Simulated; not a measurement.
The relaxed structure here is a generated cell of InAs: the first start was made by placing the elements on the sites of a structure type, and the end was not matched to a known phase here, so it may be hypothetical. Known forms of InAs include space group No. 216.

The end point of a relaxation of InAs. Space group P6₃/mmc (No. 194), NiAs type. Method: PBEsol (plane waves to 420 eV, PAW, scalar-relativistic).

Space group P6₃/mmc (No. 194); a = b = 3.9477 Å, c = 6.7858 Å, α = β = 90.00°, γ = 120.00°

| atom | site | symmetry | x | y | z |
|---|---|---|---|---|---|
| In | 2a | -3m. | 0.0000 | 0.0000 | 0.0000 |
| As | 2d | -6m2 | 0.6667 | 0.3333 | 0.2500 |

* **Volume per atom**: 22.90 Å³
* **Band gap**: no gap (metallic)
* **Density of states at the Fermi level**: about 0.34 states/eV/atom (0.05 eV Fermi–Dirac broadening, 14×14×7 k-mesh)
* **Shortest distances**: As–In 2.84 Å; In–In 3.39 Å
* **k-mesh**: 14×14×7

Band energies at high-symmetry points (eV from the Fermi level; labels of this space group; no spin-orbit coupling), from −5 eV up to 4.5 eV:

| point | energies |
|---|---|
| Γ | -0.78 -0.58 -0.21 -0.21 0.40 0.40 2.13 |
| M | -4.49 -3.76 -3.70 -2.17 0.21 1.27 1.88 2.15 3.31 |
| K | -3.76 -2.94 -2.94 -2.76 -2.61 -2.61 |
| A | -4.63 -4.63 0.12 0.12 0.12 0.12 1.94 1.94 |
| L | -1.78 -1.78 -1.30 -1.30 -0.14 -0.14 3.63 3.63 |
| H | -4.12 -4.12 -0.31 -0.31 1.07 1.07 2.23 2.23 |

No spin polarisation in the result.

The run could not lose the symmetry of its start: the end is stationary, and may be a saddle point rather than a minimum.
